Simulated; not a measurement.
A starting guess for SiC:

```
CELL_PARAMETERS angstrom
      0.00000     2.17699     2.17699
      2.17699     0.00000     2.17699
      2.17699     2.17699     0.00000
ATOMIC_POSITIONS crystal
  C  0.75000 0.75000 0.75000
  Si 0.00000 0.00000 0.00000
```

**Question.** What pressure does PBE (plane waves, PAW) find here?

**Answer.** 3.9 GPa.

**Question.** Cell and atoms are relaxed under the start's symmetry. What changes?

**Answer.** The volume grows by 1.8 % and the energy changes by -2 meV/atom; space group F-43m. Structure at the end of this first relaxation, on a 9×9×9 k-mesh:
```
CELL_PARAMETERS angstrom
      0.00000     2.18987     2.18987
      2.18987     0.00000     2.18987
      2.18987     2.18987     0.00000
ATOMIC_POSITIONS crystal
  C  0.75000 0.75000 0.75000
  Si 0.00000 0.00000 0.00000
```

The cell was relaxed with PBE under the symmetry of its start.

Potentials: the later of the program's two PAW sets.
